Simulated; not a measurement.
S in space group P2/c (No. 13; Pearson symbol mP32) is relaxed with the unnamed program at the PBE+D3(BJ) level (PAW). What lattice parameters of the conventional cell result?

a = 8.122 Å, b = 13.095 Å, c = 8.988 Å, β = 122.0°.

Give the free coordinates with the occupied sites.

In one choice of origin and axes:

| atom | site | symmetry | x | y | z |
|---|---|---|---|---|---|
| S | 4g | 1 | 0.3495 | 0.6562 | 0.1782 |
| S | 4g | 1 | 0.1838 | 0.4199 | 0.1641 |
| S | 4g | 1 | 0.2536 | 0.5573 | 0.2958 |
| S | 4g | 1 | 0.4141 | 0.3203 | 0.3026 |
| S | 4g | 1 | 0.0820 | 0.2072 | 0.8855 |
| S | 4g | 1 | 0.2484 | 0.0292 | 0.5329 |
| S | 4g | 1 | 0.6862 | 0.1091 | 0.5341 |
| S | 4g | 1 | 0.1504 | 0.1276 | 0.3227 |

Is it a metal or does it have a gap at this level?

A gap of 2.00 eV, indirect.

The first step of the workflow began from a Materials Project structure, measured or hypothetical; the Crystallography Open Database files this formula in space group No. 13, but the cells were not matched. It is not the phase usual at ambient conditions (space group No. 70). Symmetry was held in the PBE+D3(BJ) relaxation; its stability against distortions is not shown here.

Potentials: the later of the program's two PAW sets.
